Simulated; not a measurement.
Values for one crystal, relaxed and computed with DFT-PBE with PAW potentials; other levels are named.

- Volume per atom = 12.81 Å³
- Band gap = 1.88 eV (indirect)
- Formation energy from the elements (no fitted shifts) = 0.020 eV/atom
- Electron effective mass = 0.35, 0.35, 0.51 mₑ (principal values)
- Hole effective mass, band 2 of 3 at the edge = 4.2 along [100], 0.46 along [110], 0.65 along [111] (mₑ)
- Pressure derivative B′ = 3.9
- Valence-band maximum = at Γ

Task: Which compound is it?
A) NaF, rock salt
B) SrCl2, fluorite
C) MnS, nearly rock salt
D) SiC, Pm-3n (Si on 6c, C on 6d)

Result: D, SiC, Pm-3n (Si on 6c, C on 6d)

The start of the workflow was typed in or built on a structure type; neither database checked (COD, Materials Project) lists it. It is not the phase usual at ambient conditions (space group No. 186, 216). The PBE relaxation kept the symmetry of its start; its stability against distortions is not shown here. The references are the lowest solids computed at this level, not always the standard phases.

Potentials: the later of the program's two PAW sets.
